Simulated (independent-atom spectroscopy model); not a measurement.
# Neutron scattering length density of La₃NbO₇

Material: La₃NbO₇, density 6.238 g/cm³ (from a DFT-relaxed cell). Computed from tabulated neutron scattering lengths and cross sections; absorption goes as the wavelength, and magnetic scattering is left out.

Input settings:

```yaml
task: "neutron"
elements: ["La", "Nb", "O"]
counts: [3, 1, 7]
density: 6.238   # g/cm^3
wavelength: 4.75   # A
hydrogen: "none present"
```

Wavelength 4.75 Å.

```
Scattering length density                                : 4.38 × 10⁻⁶ Å⁻²
Critical q                                               : 0.0148 Å⁻¹
Absorption coefficient                                   : 0.448 cm⁻¹
Incoherent coefficient                                   : 0.0205 cm⁻¹
N × coherent cross section (no crystal structure)        : 0.371 cm⁻¹
1/e length, absorption and incoherent                    : 21.3 mm
X-ray scattering length density at Cu Kα (rₑNΣf₁, Henke) : 45.0 × 10⁻⁶ Å⁻²
```
